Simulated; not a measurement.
The relaxed structure here is a generated cell of WS2: the first start was made by placing the elements on the sites of a structure type, and the end was not matched to a known phase here, so it may be hypothetical. Known forms of WS2 include space group No. 194.

One stationary structure of WS2. Computed with PBEsol (plane waves to 420 eV, PAW, scalar-relativistic).

```
CELL_PARAMETERS angstrom
      3.85709     0.00000     0.00000
      0.00000     3.85709     0.00000
      0.00000     0.00000     6.28491
ATOMIC_POSITIONS crystal
  S  0.00000 0.00000 0.00000
  S  0.50000 0.50000 0.00000
  S  0.50000 0.00000 0.38080
  S  0.00000 0.50000 0.61920
  W  0.50000 0.00000 0.77152
  W  0.00000 0.50000 0.22848
```

Problem. Determine the symmetry and give the standard cell with its independent sites.

Solution. Space group P4/nmm, origin choice 1 (No. 129); a = b = 3.8571 Å, c = 6.2849 Å, α = β = γ = 90.00°

```csv
atom,site,symmetry,x,y,z
S,2a,-4m2,0.0000,0.0000,0.0000
S,2c,4mm,0.5000,0.0000,0.3808
W,2c,4mm,0.0000,0.5000,0.2285
```

Problem. Give the shortest distances between elements (the closest pairs, up to four, under 3.6 Å).

Solution. S–W 2.40 Å; S–S 2.73 Å.

```yaml
volume_per_atom: 15.58 Å³
band_gap: no gap (metallic)
Density of states at the Fermi level: about 0.79 states/eV/atom (0.05 eV Fermi–Dirac broadening, 12×12×8 k-mesh)
```

No spin polarisation in the result.

The run could not lower the symmetry of its start; a shaken copy of this end point relaxes with PBEsol to P2₁/m (No. 11), 0.53 eV/atom lower.
